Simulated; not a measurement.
An unnamed-code run. Input:

Unnamed-code input:
```yaml
crystal:
  lattice:
    - [0.0, 2.614848608, 2.614848608]
    - [2.614848608, 0.0, 2.614848608]
    - [2.614848608, 2.614848608, 0.0]
  atoms:
    - { symbol: S, position: [0.0, 0.0, 0.0] }
    - { symbol: Mg, position: [0.5, 0.5, 0.5] }
kpoints:
  mp_grid: { grid: [9, 9, 9] }
  band_path:
    path:
      - [[0.0, 0.0, 0.0], [0.5, 0.0, 0.5], [0.625, 0.25, 0.625]]  # Γ-X-U
      - [[0.375, 0.375, 0.75], [0.0, 0.0, 0.0], [0.5, 0.5, 0.5], [0.5, 0.25, 0.75], [0.5, 0.0, 0.5]]  # K-Γ-L-W-X
      - [VBM, CBM]
    npoints: 18
basis: { xc_grid: 2 }
hamiltonian:
  xc: pbe
  pseudopotentials: { kind: paw }
scf:
  n_extra_bands: 8
  convergence: { dr2_threshold: 0.0000000001 }
  occupations: { method: fixed }
checkpoint: { write: static.run }
output:
  forces: true
  stress: true
  eigenvalues: true
  cutoff_correction: 700 eV
  dos:
    e_range: [-15.0, 12.0]
    de: 0.05
    nscf_kmesh: { grid: [14, 14, 14] }
    projected: { site_lists: { cell: [Mg, S] } }
```

Output (shortened):

```
Pseudopotentials: kind: paw
Pseudopotential: S, paw, valence charge 6
Pseudopotential: Mg, paw, valence charge 10
Functional definition: PBE
Crystal: 2 atoms, lattice volume = 35.758 Å³
Basis set: ecut = 420 eV, 725 PW (Γ), exchange–correlation on 50×50×50 points (8 copies of the dense FFT grid, shifted against one another)
Bands: 16, of which v1, the nominal top of the filled ones, is band 8 counted from 1 (7 counted from 0)
Symmetry: 48 space group operations
Space group: Fm-3m (ITA 225), of the structure as read, at distance tolerance 3.3e-5 Å
k-points: 35 of 729
Initial wavefunctions: pseudopotential atomic-orbital guess
Eigensolver: davidson
Functional: x = pbe(κ = 0.804, μ = 0.2195149727645171), c = pbe(β = 0.06672455060314922)
SCF iter   1: F=—  HF=-2828.749052 eV  |F-HF|=—  |Δ(HF+E_count)|=         —  Δρ=4.57e-4  dr2=7.89e-5  ethr=1.77e-3  ⟨swp⟩=5.7  Hψ=2710  notcnv=0  defer=197
all-band conjugate gradients solve this SCF's bands
preconditioner: auto → none
SCF iter   2: F=—  HF=-2828.748883 eV  |F-HF|=—  |Δ(HF+E_count)|=   1.69e-4  Δρ=2.33e-4  dr2=1.59e-5  ethr=4.93e-7  ⟨swp⟩=3.5  Hψ=1238  notcnv=0  defer=206
SCF iter   3: F=—  HF=-2828.748911 eV  |F-HF|=—  |Δ(HF+E_count)|=   2.82e-5  Δρ=6.46e-5  dr2=1.32e-6  ethr=9.92e-8  ⟨swp⟩=2.0  Hψ=608  notcnv=0  defer=192
SCF iter   4: F=—  HF=-2828.748912 eV  |F-HF|=—  |Δ(HF+E_count)|=   9.20e-7  Δρ=1.85e-5  dr2=1.53e-7  ethr=8.26e-9  ⟨swp⟩=2.2  Hψ=636  notcnv=0  defer=118
SCF iter   5: F=—  HF=-2828.748912 eV  |F-HF|=—  |Δ(HF+E_count)|=   1.87e-7  Δρ=7.11e-6  dr2=1.85e-8  ethr=9.54e-10  ⟨swp⟩=2.0  Hψ=569  notcnv=0  defer=119
SCF iter   6: F=—  HF=-2828.748912 eV  |F-HF|=—  |Δ(HF+E_count)|=   4.89e-8  Δρ=1.86e-6  dr2=1.07e-9  ethr=1.16e-10  ⟨swp⟩=2.0  Hψ=602  notcnv=0  defer=119
SCF iter   7: F=-2828.748912 eV  HF=-2828.748912 eV  |F-HF|=9.05e-11  |Δ(HF+E_count)|=   3.98e-9  Δρ=2.77e-7  dr2=2.18e-11  ethr=1.00e-12  ⟨swp⟩=7.9  Hψ=3268  notcnv=0
SCF 1 converged in 7 iterations: F = -2828.748912 eV  dr2 = 2.18e-11
NSCF: frozen V_eff on 16 k-points
NSCF: frozen V_eff on 16 k-points
NSCF: frozen V_eff on 16 k-points
NSCF: frozen V_eff on 5 k-points
NSCF: frozen V_eff on 5 k-points
NSCF: frozen V_eff on 11 k-points
NSCF: frozen V_eff on 9 k-points
NSCF: frozen V_eff on 5 k-points
NSCF: frozen V_eff on 9 k-points
NSCF: frozen V_eff on 4 k-points
NSCF: frozen V_eff on 6 k-points
NSCF: frozen V_eff on 4 k-points
NSCF: frozen V_eff on 6 k-points
NSCF: frozen V_eff on 4 k-points
NSCF: frozen V_eff on 129 k-points
NSCF: frozen V_eff on 104 k-points
SCF converged after 7 iterations
Free energy (F): -2828.748912 eV
Harris-Foulkes:  -2828.748912 eV  (|F-HF|=9.05e-11)
Internal energy: -2828.748912 eV  (E = F + TS)
E sigma→0 (E₀):  -2828.748912 eV
Estimated correction to a cutoff of 700 eV: -0.000522 eV
Fermi energy:    6.214700 eV
--- Per-component energies (eV) ---
  E_band       = -334.526608
  E_kinetic    = 184.898242
  E_local      = -1673.485188  (includes V_loc(G=0)·N_el)
  E_nonlocal   = 123.390499
  E_hartree    = 595.611382
  E_xc         = -127.571311
  E_vxc        = -126.804034  (∫ρ·V_xc dr)
  E_paw        = -893.120856  (= ΣΔE_a)
  E_vpaw       = -33.748893  (= ΣTr[D̂ρ^β])
  E_aug_tail   = -0.000001  (compensation charges beyond the density's cutoff)
  E_ewald      = -1038.471679
  E_smearing   =  0.000000  (= −TS)
  E_closure    =  0.000000  (closes the sum)
  Σ components = -2828.748912   (vs F -2828.748912, Δ=0.00e0)
  [band-id]    e_kinetic+e_local+e_nonlocal+2·e_hartree+e_vxc+e_vpaw+e_augmentation_tail = -334.526610   (vs E_band -334.526608, Δ=-2.28e-6)
--- Forces (eV/Å), atoms counted from 1 ---
  atom   1  S      0.00000000     0.00000000     0.00000000
  atom   2  Mg     0.00000000     0.00000000     0.00000000
  max |Σ_I F_I| component: 0.0 eV/Å
--- Stress (GPa, compression-positive) ---
        0.003310       0.000000       0.000000
        0.000000       0.003310       0.000000
        0.000000       0.000000       0.003310
  P = ⅓ Tr σ = 0.0033 GPa (0.033 kbar)
  The stress holds the Pulay correction. Without it, at fixed plane waves, as pw.x and ABINIT print it: P = -0.0008 GPa
  The stress includes an estimate of the error left by incomplete SCF convergence (largest component 0.0001 GPa).
--- Band table (eV; the first three rows and the last of 35) ---
  k-point 0: bands = ["-68.5373", "-35.2889", "-35.2889", "-35.2889", "-6.3658", "6.2147", "6.2147", "6.2147", "9.8185", "14.1404", "14.1404", "14.1404", "16.4579", "16.4579", "18.7162", "19.3360"]
  k-point 1: bands = ["-68.5372", "-35.2896", "-35.2890", "-35.2890", "-6.2481", "5.3592", "6.1361", "6.1361", "10.5028", "13.8515", "14.3487", "14.3487", "15.9145", "15.9145", "18.9029", "19.9218"]
  k-point 2: bands = ["-68.5371", "-35.2914", "-35.2892", "-35.2892", "-5.9222", "3.8275", "5.9529", "5.9529", "11.1180", "14.1446", "14.1577", "14.1577", "16.1202", "16.1202", "18.1922", "22.5037"]
  k-point 34: bands = ["-68.5369", "-35.2931", "-35.2924", "-35.2910", "-4.7300", "2.7473", "3.3086", "4.1475", "11.3407", "13.5654", "13.8542", "15.2624", "19.6931", "19.9526", "22.2523", "22.2958"]
  band table: 16 of 16 bands, residual norms ≤ 1.0e-3 eV
```

Cost: very roughly 9 core-seconds on shared cores.

The cell was relaxed with PBE under the symmetry of its start.

Potentials: the later of the program's two PAW sets.

The unnamed code is a plane-wave DFT program.
